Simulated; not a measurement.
The Be–P system

Level of theory: DFT PBE, scalar-relativistic, plane waves, PAW. Settings: cutoff 420 eV, Γ-centred meshes spaced at most about 0.3 Å⁻¹, and about 0.25 Å⁻¹ or finer for metals (2π included), Gaussian smearing. No spin polarisation.

Energies over the elements count from the elements' standard structures at the same level, with no fitted energy shifts. The references include black phosphorus.

Temperature and zero-point effects are left out. Kohn–Sham gaps at this level usually fall short of measured ones. In BeP P3_2 an odd number of electrons in the primitive cell allows no gap without spin; a larger cell or a magnetic state could open one. The reference form of P is held partly by dispersion forces, which this level lacks.

Database cells and invented structures were relaxed alike (other known phases may be missing); the table has the lowest at each composition. Materials Project cells can be hypothetical. The lowest database cell of P (-0.001) lies slightly below the reference, and the hull starts from that value.

| phase | lowest structure | reached from | V (Å³/atom) | ΔE_f (eV/atom) | above hull (eV/atom) | gap on mesh (eV) |
| --- | --- | --- | --- | --- | --- | --- |
| Be3P | P-1 (No. 2) | a relaxed cell, shaken at random and relaxed again | 11.0 | 0.046 | 0.203 | 0.00 |
| Be2P | R3m (No. 160) | a relaxed cell, shaken at random and relaxed again | 12.6 | 0.085 | 0.294 | 0.00 |
| Be3P2 | Ia-3 (No. 206) | a Materials Project cell | 13.2 | -0.251 | 0.000 | 0.89 |
| BeP | P3_2 (No. 145) | random cell with space group P3_2 | 13.9 | -0.082 | 0.206 | 0.00 |
| Be2P3 | R-3c (No. 167) | corundum type (R-3c) | 13.2 | 0.214 | 0.539 | 0.00 |
| BeP2 | C2/c (No. 15) | a Materials Project cell | 15.9 | -0.350 | 0.000 | 0.86 |
| BeP3 | R-3c (No. 167) | AlF3 type (R-3c) | 13.5 | 0.388 | 0.651 | 0.00 |
| BeP6 | Fm-3m (No. 225) | ordered vacancies on the cation sites of rhenium trioxide | 17.8 | 0.637 | 0.787 | 0.00 |

On the hull of the phases computed: Be3P2, BeP2. The deepest is BeP2 at -0.350 eV/atom.

Be3P in this cell would release 203 meV/atom by parting into 37.5 % Be + 62.5 % Be3P2 (shares of atoms). BeP in this cell would release 206 meV/atom by parting into 62.5 % Be3P2 + 37.5 % BeP2 (shares of atoms). Be2P in this cell would release 294 meV/atom by parting into 16.7 % Be + 83.3 % Be3P2 (shares of atoms). Some candidate types were left out of the draw beforehand, so a known form may be missing.
